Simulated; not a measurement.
# Convergence notes, G0W0 on CsI (zincblende)

CsI in the zincblende structure, relaxed with r2SCAN; one-shot G0W0 without spin-orbit coupling. All values are calculated for a non-magnetic cell, which may be hypothetical.

```cif
data_structure
_symmetry_space_group_name_H-M 'P 1'
_symmetry_Int_Tables_number 1
_cell_length_a 6.1816
_cell_length_b 6.1816
_cell_length_c 6.1816
_cell_angle_alpha 60.000
_cell_angle_beta 60.000
_cell_angle_gamma 60.000
_cell_volume 167.02
loop_
_atom_site_label
_atom_site_type_symbol
_atom_site_fract_x
_atom_site_fract_y
_atom_site_fract_z
_atom_site_occupancy
Cs1 Cs 0.00000 0.00000 0.00000 1
I1 I 0.25000 0.25000 0.25000 1
```

Gaps are read over the mesh points alone. G0W0 values are finite-basis, finite-mesh values.

| start | potentials | frequency model | mesh | empty bands | screening cutoff (eV) | Kohn-Sham gap (eV) | G0W0 gap (eV) |
| --- | --- | --- | --- | --- | --- | --- | --- |
| PBE | PAW | contour deformation | 4×4×4 | 379 | 100 | 3.72 | 6.06 |
| PBE | PAW | contour deformation | 4×4×4 | 915 | 180 | 3.72 | 6.19 |
| PBE | PAW | contour deformation | 4×4×4 | 1776 | 260 | 3.72 | 6.23 |
| HSE06 | PAW | contour deformation | 4×4×4 | 915 | 180 | 4.64 | 6.63 |
| r2SCAN | PAW | contour deformation | 4×4×4 | 915 | 180 | 4.29 | 6.50 |
| PBE0 | PAW | contour deformation | 4×4×4 | 915 | 180 | 5.35 | 6.85 |
| PBE | PAW | Godby-Needs pole | 4×4×4 | 915 | 180 | 3.72 | 6.16 |
| PBE | PAW | contour deformation | 6×6×6 | 271 | 80 | 3.72 | 5.98 |
| PBE | norm-conserving | contour deformation | 4×4×4 | 915 | 180 | 3.72 | 6.05 |

Over the mesh points the PBE gap of 3.72 eV becomes a quasiparticle gap of 6.23 eV (W to Γ), a change of +2.51 eV. Renormalisation factors Z lie between 0.80 and 0.87.

Raising bands and cutoff together moves the gap by +0.13 eV (100 to 180 eV), then +0.04 eV (180 to 260 eV); the last step is still large, so the basis limit isn't reached. Starting from HSE06 (4.64 eV against PBE's 3.72 eV) gives 6.63 eV, +0.44 eV from G0W0@PBE at the same screening cutoff. Starting from r2SCAN (4.29 eV against PBE's 3.72 eV) gives 6.50 eV, +0.31 eV from G0W0@PBE at the same screening cutoff. Starting from PBE0 (5.35 eV against PBE's 3.72 eV) gives 6.85 eV, +0.66 eV from G0W0@PBE at the same screening cutoff. The Godby-Needs plasmon pole differs from contour deformation by -0.03 eV. Norm-conserving potentials (wave cutoff 952 eV against 420 eV) shift the quasiparticle gap by -0.14 eV and the PBE gap by 0.00 eV. r2SCAN runs take a wave cutoff of 500 eV.

Timing: 9 timed runs behind this (inputs of 2 atoms) needed 13 s to 3.3 min of wall time each (median 49 s), on one NVIDIA H100 GPU, with 2 threads of AMD EPYC 7R13 (Zen 3). The hosts were shared with other jobs. The program was a development build.
